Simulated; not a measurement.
GaN (NiAs type, P6_3/mmc), the unnamed program at the r²SCAN level (PAW), all energies at zero smearing, with the estimated change up to a 700 eV cutoff added, with one set of potentials and settings (totals compare only within such a set). Cell of 4 atoms (2 Ga, 2 N): -8350.294 eV.

```tsv
element	reference phase	E (eV/atom)
Ga	Cmce, 4 atoms in the cell	-3790.2689
N	Pa-3, 8 atoms in the cell	-384.8315
```

Formation energy per atom, worked out: (-8350.294 − 2×(-3790.2689) − 2×(-384.8315))/4 = -0.023 eV/atom (-2 kJ per mol of atoms), at 0 K, without zero-point energy or fitted corrections.

The start of the workflow was typed in or built on a structure type; the Crystallography Open Database copy checked does not list it. It is not the phase usual at ambient conditions (space group No. 186, 216). Symmetry was held in the r²SCAN relaxation; whether a distortion lowers the energy is not shown. The references are the lowest solids computed at this level, not always the standard phases (solids in place of the gases).

Potentials: the later of the program's two PAW sets.
